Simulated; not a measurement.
Reading a calculation: RaSe (WC-type structure)

Level of theory: DFT, PBE, scalar-relativistic, no spin polarisation; plane waves to 600 eV with PAW datasets, 6×6×6 k-mesh, Gaussian smearing of 0.05 eV. The datasets are the program's generated set soft_2.

This is a trial structure: the heavier alkaline earths' oxides and chalcogenides take the rock-salt structure.

The relaxed structure (symmetry read at 0.01 Å). The structure is hexagonal, space group P-6m2 (No. 187). Conventional cell: a = 4.656 Å, b = 4.656 Å, c = 4.249 Å, α = 90.00°, β = 90.00°, γ = 120.00°. Ra (site symmetry -6m2) has 6 Se at 3.43 Å as nearest neighbours. Se (site symmetry -6m2) has 6 Ra at 3.43 Å as nearest neighbours. (Shells end 15 % past the nearest neighbour.)

Results at this level of theory:

```
Volume                                                : 39.89 Å³/atom
Band gap                                              : 1.70 eV
Smallest direct gap                                   : 1.70 eV
Bader charges                                         : Ra 1.40; Se -1.40 e
Formation energy from the elements (0 K, uncorrected) : -1.81 eV/atom
Bulk modulus (Birch–Murnaghan)                        : 31 GPa
Pressure derivative B0′                               : 4.2
Shear modulus (Hill)                                  : 14.4 GPa
Young's modulus                                       : 37 GPa
Poisson's ratio                                       : 0.30
Elastically stable                                    : yes
```

Formal charges Ra²⁺, Se²⁻ balance and leave closed shells on every ion, so a band insulator is expected, and the gap is 1.70 eV.

Bader charges against formal ones: Ra +1.40 (+2), Se −1.40 (−2). The cations give up 70 % of the formal charge; Bader charges stay under formal ones because the anions' density reaches into the cations' basins.

Q: How stiff is it, in energy terms?

A: B0·V0 = 30.8 GPa × 39.89 Å³ = 7.66 eV/atom sets the scale: near the minimum ΔE ≈ ½ B0 V0 x², with x = V/V0 − 1, and a pressure of 0.3 GPa squeezes the volume by about 1 %. At the ends of the curve: x = −5.5 % predicts 11.6 meV/atom and the run gives 12.8; x = +10.0 % predicts 38.2 meV/atom and the run gives 32.4. The lopsidedness is anharmonic: atoms resist being pushed together more than being pulled apart.

Q: Which Debye temperature follows from the elastic moduli?

A: K = 31 GPa and G = 14.4 GPa (Hill). With a density of 6.348 g/cm³ (mean mass 152.5 u, 39.89 Å³/atom), K = 31.1 and G = 14.43 GPa from the unrounded constants, v_l = √((K + 4G/3)/ρ) = 2820 m/s and v_t = √(G/ρ) = 1510 m/s. The mean [(1/v_l³ + 2/v_t³)/3]^(−1/3) is 1680 m/s, and θ_D = (ħ/k_B)(6π²/V)^(1/3) v_m ≈ 147 K, with V the volume an atom.

Kohn–Sham gaps of semilocal functionals lie under measured ones, often by a third or more. These numbers lack spin–orbit coupling.

Wall time of the runs with 2 atoms in the input, where recorded: PBE fixed-volume relaxation (7 runs), 7.2 to 11 s each; PBE single point, 25 s; PBE elastic-constant run, 70 s. They ran on 2 threads of AMD EPYC 7B13 (Zen 3). Launch command: `dft run input.yaml --threads 2 --pin off --max-ram 3072MiB --backend cpu --events-out ev --progress --plain --runs-dir out`. Each time covers all that its run computed. The hosts were shared with other jobs. The program was a development build.
